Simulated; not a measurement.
Ti₂NO₂:
```xyz
5
Lattice="2.8943 0.0000 0.0000 -1.4472 2.5066 0.0000 0.0000 0.0000 36.0000" Properties=species:S:1:pos:R:3 pbc="T T F"
O      0.0000     0.0000    15.6167
Ti     1.4472     0.8355    16.6541
N      0.0000     0.0000    18.0000
Ti     0.0000     1.6711    19.3459
O      0.0000     0.0000    20.3833
```
The run is spin-polarised and ferromagnetic, with parallel moments of about 0.25 μB on the two Ti atoms.
Free-standing layer in the xy plane with vacuum along z and no interaction between images.

Relaxed with r²SCAN+D4.

Question: All from plane-wave PAW r²SCAN+D4, unless another level is named. Give the electronic character.

Answer: metallic.

Question: Next, the work function?

Answer: 6.92 eV.

Space group P-3m1 (M2XT2 MXene (hcp sites)-type). The layer was typed in or built on a layer type; whether it exists free-standing was not checked. The cell was relaxed with r²SCAN+D4 under the symmetry of its start; whether a distortion lowers the energy is not shown. Spin order of the final state: ferromagnetic, not a proven ground state. Other orbital occupations within this spin state were not tried. No Hubbard U is applied. The compound may be a true metal, but semilocal functionals without U, or a wrong spin order, can also close a gap.

Potentials: the later of the program's two PAW sets.
